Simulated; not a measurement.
A starting guess for AgW:

```xyz
4
Lattice="4.5232 0.0000 0.0000 0.0000 2.9940 0.0000 0.0000 0.0000 4.6172" Properties=species:S:1:pos:R:3 pbc="T T T"
W      1.1308     0.0000     3.7492
W      3.3924     0.0000     0.8680
Ag     1.1308     1.4970     1.4452
Ag     3.3924     1.4970     3.1720
```

Question: What pressure and largest force component does PBE in a plane-wave PAW code find here?

Answer: 12.8 GPa and 1.57 eV/Å.

Question: Cell and atoms are relaxed under the start's symmetry. What changes?

Answer: The volume grows by 6.5 % and the energy changes by -288 meV/atom; space group Pmma. Structure at the end of this first relaxation, on a coarse k-mesh:
```xyz
4
Lattice="4.6385 0.0000 0.0000 0.0000 2.7400 0.0000 0.0000 0.0000 5.2379" Properties=species:S:1:pos:R:3 pbc="T T T"
W      1.1596     0.0000     4.5465
W      3.4788     0.0000     0.6915
Ag     1.1596     1.3700     1.8949
Ag     3.4788     1.3700     3.3430
```

The start of the workflow was typed in or built on a structure type; neither database checked (COD, Materials Project) lists it. Its standing as an ambient phase is unchecked. The PBE relaxation kept the symmetry of its start; whether a distortion lowers the energy is not shown. No spin polarisation was allowed. Its formation energy is positive at this level, so the cell may be metastable or incomplete. Spin–orbit coupling is left out wherever it is not named.

Potentials: the later of the program's two PAW sets.
